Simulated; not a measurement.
The cell whose phonons are given is a generated cell of Nb: the first start was made by placing the elements on the sites of a structure type, and the end was not matched to a known phase here, so it may be hypothetical. Known forms of Nb include space group No. 229.

Phonons of a relaxed structure of Nb by density-functional perturbation theory (low response-accuracy setting, no LO–TO term) at Γ and zone-boundary points with q components 0 or ½ of the primitive reciprocal vectors. These are PBEsol (plane waves to 420 eV, PAW, scalar-relativistic) values and carry that method's errors. Γ-centred k-mesh 20×20×20, Fermi–Dirac smearing 0.05 eV. The values are rounded to 5 cm⁻¹; in metals and narrow-gap cells they move by 10 % and more with mesh and smearing.

```xyz
1
Lattice="0.0000 2.0851 2.0851 2.0851 0.0000 2.0851 2.0851 2.0851 0.0000" Properties=species:S:1:pos:R:3 pbc="T T T"
Nb     0.0000     0.0000     0.0000
```

Space group Fm-3m (No. 225), fcc (Cu type).

```csv
q,wavenumbers (cm⁻¹; i marks imaginary)
Γ,0 (×3)
"L (½, 0, 0)","55i (×2), 255"
"X (½, ½, 0)","140 (×2), 195"
```

It is dynamically unstable: imaginary modes at L (½, 0, 0) (55i cm⁻¹).

Following the mode at L (½, 0, 0) (one member of a degenerate set): The pattern moves Nb by 1.00 (largest amplitude of each element, relative to the largest of all) and lowers the symmetry to P-1 (No. 2) in a cell of 2 atoms. On relaxation it does not go back: it reaches Im-3m (No. 229), bcc (W type), 0.35 eV/atom below the parent; volume -3.5 %.

```cif
data_Nb2
_chemical_formula_sum 'Nb2'
_space_group_name_H-M_alt 'Im-3m'
_space_group_IT_number 229
_space_group_name_Hall '-I 4 2 3'
_cell_length_a 3.27126
_cell_length_b 3.27126
_cell_length_c 3.27126
_cell_angle_alpha 90.000
_cell_angle_beta 90.000
_cell_angle_gamma 90.000
loop_
_atom_site_label
_atom_site_type_symbol
_atom_site_symmetry_multiplicity
_atom_site_Wyckoff_symbol
_atom_site_fract_x
_atom_site_fract_y
_atom_site_fract_z
_atom_site_occupancy
Nb1 Nb 2 a 0.00000 0.00000 0.00000 1
```
(The calculation used a cell of 1 atom; values per cell refer to that cell.)

No spin polarisation in the result.
